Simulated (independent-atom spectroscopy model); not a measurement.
# X-ray reflectivity of SrTiO₃ / GaAs

Calculated: specular X-ray reflectivity by Parratt recursion with Névot-Croce roughness and Henke factors; no beam divergence or background; θ is the grazing angle of incidence, not 2θ. Photon energy 8047.8 eV; layers from the top.

```csv
layer,density (g/cm³),thickness (nm),roughness of its top (nm)
SrTiO₃,5.02,2.49,0.82
GaAs,5.32,substrate,0.29
```

(θ (°), log₁₀ R): (0.100, -0.01), (0.150, -0.02), (0.200, -0.03), (0.250, -0.05), (0.300, -0.12), (0.350, -0.93), (0.400, -1.37), (0.450, -1.70), (0.500, -1.97), (0.550, -2.20), (0.600, -2.41), (0.650, -2.60), (0.700, -2.78), (0.750, -2.96), (0.800, -3.12), (0.850, -3.28), (0.900, -3.43), (0.950, -3.58), (1.000, -3.73), (1.050, -3.87), (1.100, -4.01), (1.150, -4.16), (1.200, -4.30), (1.250, -4.45), (1.300, -4.59), (1.350, -4.74), (1.400, -4.89), (1.450, -5.04), (1.500, -5.19), (1.550, -5.35), (1.600, -5.51), (1.650, -5.68), (1.700, -5.85), (1.750, -6.02), (1.800, -6.20), (1.850, -6.38), (1.900, -6.57), (1.950, -6.77), (2.000, -6.96), (2.050, -7.16), (2.100, -7.35), (2.150, -7.54), (2.200, -7.70), (2.250, -7.84), (2.300, -7.96), (2.350, -8.05), (2.400, -8.12), (2.450, -8.19), (2.500, -8.25), (2.550, -8.31)

The reflectivity stays below one half from 0.35° on. Away from its ends the grid shows no minima deeper than 0.02 in log₁₀ R, and log₁₀ R is -8.3 at 2.55°.
